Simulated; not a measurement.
This input for zincblende-structured AcTe was spoiled on purpose:

```yaml
crystal:
  lattice:
    - [0.0, 3.7373846995, 3.7373846995]
    - [3.7373846995, 0.0, 3.7373846995]
    - [3.7373846995, 3.7373846995, 0.0]
  atoms:
    - { symbol: Ac, position: [0.0, 0.0, 0.0] }
    - { symbol: Te, position: [0.25, 0.25, 0.25] }
basis:
  ecutwfc: 600
  ecutrho_ratio: 5
kpoints:
  mp_grid: { grid: [8, 8, 8], kspacing: 0.3 }
hamiltonian:
  xc: pbe
scf:
  occupations: { method: gaussian, width: 0.05 }
  max_iter: 75
output:
  forces: true
  stress: true
```

Launched as:
```sh
dft run input.yaml --threads 2 --pin off --max-ram 3072MiB --backend cpu --events-out ev --progress --plain --runs-dir out
```

Problem. What is wrong with it?

Solution. Both a mesh and a spacing. Against the sound input: kpoints.mp_grid.kspacing: 0.3 (the cap on iterations is only a precaution).

What the program printed:

```
Error: invalid value for `kpoints.mp_grid.kspacing`: mutually exclusive with `grid` — set one or the other
```

The input was refused before any iteration. It ran for 0.06 s on 2 threads of Arm Neoverse V1, on a shared host, peak memory 0.08 GiB. The run before the change (PBE, 600 eV, 8×8×8 mesh) gave:

| run | P (GPa) | gap on the mesh (eV) | cell moment (μB) | largest force component (eV/Å) |
| --- | --- | --- | --- | --- |
| sound | 0.0 | metal | – | 0.000 |

The structure was built from a prototype; whether the compound forms in it isn't claimed.

Of that run: The cell is a metal with an odd number of electrons, and spin polarisation wasn't tried.
